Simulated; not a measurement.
Unnamed-code input:

Unnamed-code input:
```yaml
crystal:
  lattice:
    - [2.45312319, 0.0, 0.0]
    - [-1.226561595, 2.1244670012, 0.0]
    - [0.0, 0.0, 6.7693199264]
  atoms:
    - { symbol: C, position: [0.0, 0.0, 0.25] }
    - { symbol: C, position: [0.0, 0.0, 0.75] }
    - { symbol: C, position: [0.3333333333, 0.6666666667, 0.25] }
    - { symbol: C, position: [0.6666666667, 0.3333333333, 0.75] }
kpoints:
  mp_grid: { grid: [19, 19, 6] }
  band_path:
    path:
      - [[0.0, 0.0, 0.0], [0.5, 0.0, 0.0], [0.3333333333, 0.3333333333, 0.0], [0.0, 0.0, 0.0], [0.0, 0.0, 0.5], [0.5, 0.0, 0.5], [0.3333333333, 0.3333333333, 0.5], [0.0, 0.0, 0.5]]  # Γ-M-K-Γ-A-L-H-A
      - [[0.5, 0.0, 0.5], [0.5, 0.0, 0.0]]  # L-M
      - [[0.3333333333, 0.3333333333, 0.5], [0.3333333333, 0.3333333333, 0.0]]  # H-K
    npoints: 12
hamiltonian:
  xc: r2scan
  dispersion: d4
  pseudopotentials: { kind: paw }
scf:
  n_extra_bands: 8
  convergence: { dr2_threshold: 0.0000000001 }
  occupations: { method: gaussian, width: 0.05 }
checkpoint: { write: metal.run }
output:
  forces: true
  stress: true
  eigenvalues: true
  cutoff_correction: 700 eV
  dos:
    e_range: [-15.0, 12.0]
    de: 0.05
    nscf_kmesh: { grid: [29, 29, 9] }
    projected: { site_lists: { cell: [C] } }
```

Output (shortened):

```
Pseudopotentials: kind: paw
Pseudopotential: C, paw, valence charge 4
Functional definition: r2SCAN
Crystal: 4 atoms, lattice volume = 35.279 Å³
Basis set: ecut = 500 eV, 919 PW (Γ), exchange–correlation on 72×72×200 points (64 copies of the dense FFT grid, shifted against one another)
Bands: 16, of which v1, the nominal top of the filled ones, is band 8 counted from 1 (7 counted from 0)
Symmetry: 24 space group operations
Space group: P63/mmc (ITA 194), of the structure as read, at distance tolerance 3.3e-5 Å
k-points: 160 of 2166
PAW frozen core: C, regenerated for the run's functional
Initial wavefunctions: pseudopotential atomic-orbital guess
Eigensolver: davidson
Functional: x = r2scan, c = r2scan; τ floored in thin density (d = 2e-4 eV/Å³)
SCF iter   1: F=—  HF=-1006.896901 eV  |F-HF|=—  |Δ(HF+E_count)|=         —  Δρ=7.44e-3  dr2=5.84e-3  dr2_τ=8.31e-1  ethr=1.77e-3  ⟨swp⟩=6.3  Hψ=13397  notcnv=0  defer=168
all-band conjugate gradients solve this SCF's bands
preconditioner: auto → none
SCF iter   2: F=—  HF=-1006.972326 eV  |F-HF|=—  |Δ(HF+E_count)|=   7.54e-2  Δρ=4.70e-3  dr2=2.29e-3  dr2_τ=1.35e-4  ethr=3.65e-5  ⟨swp⟩=2.0  Hψ=5966  notcnv=0  defer=434
SCF iter   3: F=—  HF=-1006.972662 eV  |F-HF|=—  |Δ(HF+E_count)|=   3.35e-4  Δρ=1.82e-3  dr2=6.37e-4  dr2_τ=8.60e-5  ethr=1.43e-5  ⟨swp⟩=2.3  Hψ=3523  notcnv=0  defer=434
SCF iter   4: F=—  HF=-1006.972550 eV  |F-HF|=—  |Δ(HF+E_count)|=   1.11e-4  Δρ=6.26e-4  dr2=6.37e-5  dr2_τ=3.30e-6  ethr=3.98e-6  ⟨swp⟩=2.6  Hψ=3471  notcnv=0  defer=434
SCF iter   5: F=—  HF=-1006.972542 eV  |F-HF|=—  |Δ(HF+E_count)|=   8.41e-6  Δρ=2.59e-4  dr2=1.07e-5  dr2_τ=1.25e-6  ethr=3.98e-7  ⟨swp⟩=2.1  Hψ=3331  notcnv=0  defer=434
SCF iter   6: F=—  HF=-1006.972542 eV  |F-HF|=—  |Δ(HF+E_count)|=   5.40e-7  Δρ=5.38e-5  dr2=4.91e-7  dr2_τ=2.23e-8  ethr=6.67e-8  ⟨swp⟩=2.0  Hψ=3315  notcnv=0  defer=434
SCF iter   7: F=—  HF=-1006.972541 eV  |F-HF|=—  |Δ(HF+E_count)|=   3.93e-7  Δρ=8.71e-6  dr2=1.14e-8  dr2_τ=6.44e-10  ethr=3.07e-9  ⟨swp⟩=2.9  Hψ=3640  notcnv=0  defer=434
SCF iter   8: F=-1006.972541 eV  HF=-1006.972541 eV  |F-HF|=1.00e-11  |Δ(HF+E_count)|=   1.36e-9  Δρ=7.91e-7  dr2=8.56e-11  dr2_τ=2.86e-12  ethr=1.00e-12  ⟨swp⟩=8.2  Hψ=13548  notcnv=0
SCF 1 converged in 8 iterations: F = -1006.972541 eV  dr2 = 8.56e-11
NSCF: frozen V_eff on 111 k-points
NSCF: frozen V_eff on 425 k-points
SCF converged after 8 iterations
Free energy (F): -1006.972541 eV
Harris-Foulkes:  -1006.972541 eV  (|F-HF|=1.00e-11)
Internal energy: -1006.972541 eV  (E = F + TS)
E sigma→0 (E₀):  -1006.972541 eV
Estimated correction to a cutoff of 700 eV: -0.009699 eV
Fermi energy:    6.995015 eV
--- Per-component energies (eV) ---
  E_band       = -45.094069
  E_kinetic    = 364.033915
  E_local      = -620.278149  (includes V_loc(G=0)·N_el)
  E_nonlocal   = 107.914601
  E_hartree    = 188.762331
  E_xc         = -189.059734
  E_vxc        = -261.837412  (∫ρ·V_xc dr)
  E_paw        = -403.558643  (= ΣΔE_a)
  E_vpaw       = -27.067575  (= ΣTr[D̂ρ^β])
  E_aug_tail   = 0.000021  (compensation charges beyond the density's cutoff)
  E_vtau       = 14.615746  (kinetic-family band-sum trace: ∫τ·v_τ [+ j·A + Jᵃ·Aᵃ] dr)
  E_ewald      = -454.384065
  E_disp       = -0.303725  (pairwise vdW)
  E_core_change = -0.099095  (= ΣΔE_core)
  E_smearing   =  0.000000  (= −TS)
  E_closure    =  0.000000  (closes the sum)
  Σ components = -1006.972541   (vs F -1006.972541, Δ=0.00e0)
  [band-id]    e_kinetic+e_local+e_nonlocal+2·e_hartree+e_vxc+e_vpaw+e_augmentation_tail+e_vtau = -45.094189   (vs E_band -45.094069, Δ=-1.20e-4)
--- Forces (eV/Å), atoms counted from 1 ---
  atom   1  C      0.00000000     0.00000000     0.00000000
  atom   2  C      0.00000000     0.00000000     0.00000000
  atom   3  C      0.00000000     0.00000000     0.00000000
  atom   4  C      0.00000000     0.00000000     0.00000000
  max |Σ_I F_I| component: 1.11e-16 eV/Å
--- Stress (GPa, compression-positive) ---
        0.031307       0.000000       0.000000
        0.000000       0.031307       0.000000
        0.000000       0.000000      -0.042971
  P = ⅓ Tr σ = 0.0065 GPa (0.065 kbar)
  The stress holds the Pulay correction. Without it, at fixed plane waves, as pw.x and ABINIT print it: P = -0.0526 GPa
  The stress includes an estimate of the error left by incomplete SCF convergence (largest component 0.0003 GPa).
--- Band table (eV; the first three rows and the last of 160) ---
  k-point 0: bands = ["-14.0496", "-13.7730", "-2.0819", "-0.1547", "3.7227", "3.7227", "3.7400", "3.7400", "11.2821", "15.7288", "15.7288", "15.7792", "15.7792", "17.8352", "19.4090", "19.6250"]
  k-point 1: bands = ["-14.0320", "-13.7926", "-1.9724", "-0.3118", "3.7239", "3.7239", "3.7389", "3.7389", "11.6273", "15.7321", "15.7321", "15.7758", "15.7758", "17.1286", "19.4193", "19.6051"]
  k-point 2: bands = ["-13.9834", "-13.8453", "-1.6629", "-0.7133", "3.7270", "3.7270", "3.7357", "3.7357", "12.5871", "15.6136", "15.7411", "15.7411", "15.7664", "15.7664", "19.4511", "19.5567"]
  k-point 159: bands = ["-7.0423", "-7.0423", "-6.1664", "-6.1664", "-4.1070", "-4.1070", "6.3980", "6.3980", "7.5077", "7.5077", "17.5731", "17.5731", "21.2588", "21.2588", "22.0377", "22.0377"]
  band table: 16 of 16 bands, residual norms ≤ 1.0e-3 eV
```

Cost: a few tens of core-seconds (a rough figure) on shared cores.

Space group P6_3/mmc (graphite). The r²SCAN+D4 relaxation kept the symmetry of its start.

Potentials: the later of the program's two PAW sets.

The unnamed code is a plane-wave DFT program.
